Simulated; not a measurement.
An input:

Input:
```yaml
crystal:
  lattice:
    - [-1.3941557205, 1.3941557205, 1.3941557205]
    - [1.3941557205, -1.3941557205, 1.3941557205]
    - [1.3941557205, 1.3941557205, -1.3941557205]
  atoms:
    - { symbol: Cr, position: [0.0, 0.0, 0.0] }
kpoints:
  mp_grid: { grid: [20, 20, 20] }
  band_path:
    path:
      - [[0.0, 0.0, 0.0], [0.5, -0.5, 0.5], [0.0, 0.0, 0.5], [0.0, 0.0, 0.0], [0.25, 0.25, 0.25], [0.5, -0.5, 0.5]]  # Γ-H-N-Γ-P-H
      - [[0.25, 0.25, 0.25], [0.0, 0.0, 0.5]]  # P-N
    npoints: 18
basis: { xc_grid: 2 }
hamiltonian:
  xc: lda
  pseudopotentials: { paw: { folder: ./paw }, kind: paw }
scf:
  n_extra_bands: 8
  convergence: { dr2_threshold: 0.0000000001 }
  occupations: { method: gaussian, width: 0.1 }
checkpoint: { write: metal.run }
output:
  forces: true
  stress: true
  eigenvalues: true
  cutoff_correction: 700 eV
  dos:
    e_range: [-15.0, 12.0]
    de: 0.05
    nscf_kmesh: { grid: [31, 31, 31] }
    projected: { site_lists: { cell: [Cr] } }
```

Task: How many symmetry operations and irreducible k-points will the run report?

Result: 48 operations, 256 of 8000 k-points.

Task: With a cutoff of 420 eV, how many plane waves at Γ?

Result: 201.

It took about 9 core-seconds (a rough figure) on shared server cores.

Space group Im-3m (bcc (W type)). The LDA relaxation kept the symmetry of its start. No spin polarisation was allowed. Textbook magnetic order: a spin-density-wave antiferromagnet.

Potentials: the earlier of the program's two PAW sets. The files were generated under PBE; for other functionals the program regenerates the frozen cores, and for LDA and PBEsol the local potential too.

The program is a plane-wave DFT code.
